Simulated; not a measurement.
Problem. Free-standing sheets of B2C, buckled pentagonal (penta-graphene)-type layer and C, buckled pentagonal (penta-graphene)-type layer are relaxed with DFT-PBE with PAW potentials. Aligned at the vacuum level, what band offsets and what type of junction result?

Solution. B2C: VBM -4.99, CBM -3.57 eV; C: VBM -6.23, CBM -4.02 eV. Valence offset 1.24 eV (B2C higher), conduction offset 0.45 eV (C lower): type II (staggered).

Natural alignment of Kohn–Sham levels: no interface dipole, strain or quasiparticle shift.

All cells were relaxed under the symmetry of their starts (and spin orders); stability against distortions was not tested throughout. Constructed layers (a layer type filled with these elements): B2C, buckled pentagonal (penta-graphene)-type layer; C, buckled pentagonal (penta-graphene)-type layer.

Potentials: the later of the program's two PAW sets.

Edges and masses are those of Kohn–Sham bands, whose gap is no quasiparticle gap.
